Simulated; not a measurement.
The relaxed structure here is a generated cell of Ba: the first start was made by placing the elements on the sites of a structure type, and the end was not matched to a known phase here, so it may be hypothetical. Known forms of Ba include space group No. 229.

One stationary structure of Ba. Space group P6/mmm (No. 191). All values below come from r2SCAN (plane waves to 500 eV, PAW, scalar-relativistic).

```cif
data_Ba3
_chemical_formula_sum 'Ba3'
_space_group_name_H-M_alt 'P 1'
_space_group_IT_number 1
_cell_length_a 8.22258
_cell_length_b 8.22258
_cell_length_c 3.97914
_cell_angle_alpha 90.000
_cell_angle_beta 90.000
_cell_angle_gamma 120.000
loop_
_space_group_symop_operation_xyz
  'x, y, z'
loop_
_atom_site_label
_atom_site_type_symbol
_atom_site_fract_x
_atom_site_fract_y
_atom_site_fract_z
_atom_site_occupancy
Ba1 Ba 0.50000 0.00000 0.50000 1
Ba2 Ba 0.50000 0.50000 0.50000 1
Ba3 Ba 0.00000 0.50000 0.50000 1
```

For Ba, the volume per atom is 77.66 Å³, the density is 2.94 g/cm³ and the band gap is no gap (metallic). The density of states at the Fermi level is about 1.3 states/eV/atom (0.05 eV Fermi–Dirac broadening, 7×7×12 k-mesh) and the shortest Ba–Ba distance is 3.98 Å. The k-mesh is 7×7×12.

The run was made without spin polarisation.

The run could not lose the symmetry of its start, so the end can be a saddle point.
